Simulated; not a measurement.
Crystals of one space group, with the same sites and like axis ratios (R-3m), relaxed and computed with r²SCAN in a plane-wave PAW code.

```csv
crystal,a (Å),V (Å³/atom),ΔH_f (eV/atom),"spin order, net moment (μB/atom)"
CoNiN2,?,?,?,?
NiRuN2,2.806,10.31,0.47,ferrimagnetic; net 0.12
CoPdN2,2.764,9.93,0.44,ferromagnetic; net 0.22
CoIrN2,2.713,9.67,0.33,ferromagnetic; net 0.18
```

Q: Complete the blanks.

A: 
- CoNiN2, a (Å): 2.710
- CoNiN2, V (Å³/atom): 9.08
- CoNiN2, ΔH_f (eV/atom): 0.43
- CoNiN2, spin order, net moment (μB/atom): ferromagnetic; net 0.21

Spin orders computed, not proven ground states: CoNiN2, R-3m (Co on 3b, Ni on 3a, N on 6c) ferromagnetic; NiRuN2, R-3m (Ru on 3b, Ni on 3a, N on 6c) ferrimagnetic; CoPdN2, R-3m (Co on 3b, Pd on 3a, N on 6c) ferromagnetic; CoIrN2, R-3m (Co on 3b, Ir on 3a, N on 6c) ferromagnetic. Typed or built starts, not in the databases checked: CoNiN2, R-3m (Co on 3b, Ni on 3a, N on 6c); NiRuN2, R-3m (Ru on 3b, Ni on 3a, N on 6c); CoPdN2, R-3m (Co on 3b, Pd on 3a, N on 6c); CoIrN2, R-3m (Co on 3b, Ir on 3a, N on 6c). All cells were relaxed under the symmetry of their starts (and spin orders); stability against distortions was not tested throughout. Scalar-relativistic: spin–orbit coupling is off unless named, which matters more the heavier the elements.

Potentials: the later of the program's two PAW sets.

Formation energies count from the lowest solids of the elements computed at the same level, not from gases.
